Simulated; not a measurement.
An elastic tensor (GPa, Voigt order, standard axes) from PBEsol in a plane-wave PAW code:

```
138  156  156  0.0  0.0  0.0
156  138  156  0.0  0.0  0.0
156  156  138  0.0  0.0  0.0
0.0  0.0  0.0  6.7  0.0  0.0
0.0  0.0  0.0  0.0  6.7  0.0
0.0  0.0  0.0  0.0  0.0  6.7
```

Q: Pick the material that matches.
A) Rh, diamond
B) MgS, rock salt
C) Bi, simple cubic
D) GaP, rock salt

A: A, Rh, diamond

Space group Fd-3m (diamond). The start of the workflow was typed in or built on a structure type; neither database checked (COD, Materials Project) lists it. It is not the phase usual at ambient conditions (space group No. 225). The PBEsol relaxation kept the symmetry of its start. At this level the phase is mechanically unstable. The workflow began spin-polarised and lost its moments. As this level gives no gap, shear constants depend on the k-mesh and smearing (Fermi–Dirac, 0.1 eV here). Spin–orbit coupling is left out wherever it is not named.

Potentials: the earlier of the program's two PAW sets. The files were generated under PBE; for other functionals the program regenerates the frozen cores, and for LDA and PBEsol the local potential too.
